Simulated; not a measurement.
SbTeI (C2/m), relaxed with r²SCAN+D4 (plane waves, PAW): a = 13.9823 Å, b = 4.2637 Å, c = 9.4337 Å, α = γ = 90.00°, β = 129.29°.

```
Quantity                         Result
-------------------------------  ------
gap (eV)                           0.95
ΔH_f (eV/atom)                    -0.26
electron conductivity mass (mₑ)    0.27
```

Problem. The same phase is relaxed and computed with PBE in the same code. What are the cell and these values now?

Solution. a = 14.870 Å, b = 4.303 Å, c = 9.817 Å, α = γ = 90.00°, β = 130.62°.

gap (eV): 0.89
ΔH_f (eV/atom): -0.24
electron conductivity mass (mₑ): 0.28

Standing as an ambient phase not checked: SbTeI, C2/m (Sb on 4i, Te on 4i, I on 4i). Weakly bound layers, chains or molecules computed without a dispersion correction, so cells and soft constants are ill determined: SbTeI, C2/m (Sb on 4i, Te on 4i, I on 4i) with PBE. All cells were relaxed under the symmetry of their starts (and spin orders); stability against distortions was not tested throughout. Spin–orbit coupling is left out wherever it is not named.

Potentials: the later of the program's two PAW sets.

The program is a plane-wave DFT code.

Formation energies count from the lowest solids of the elements computed at the same level, not from gases.
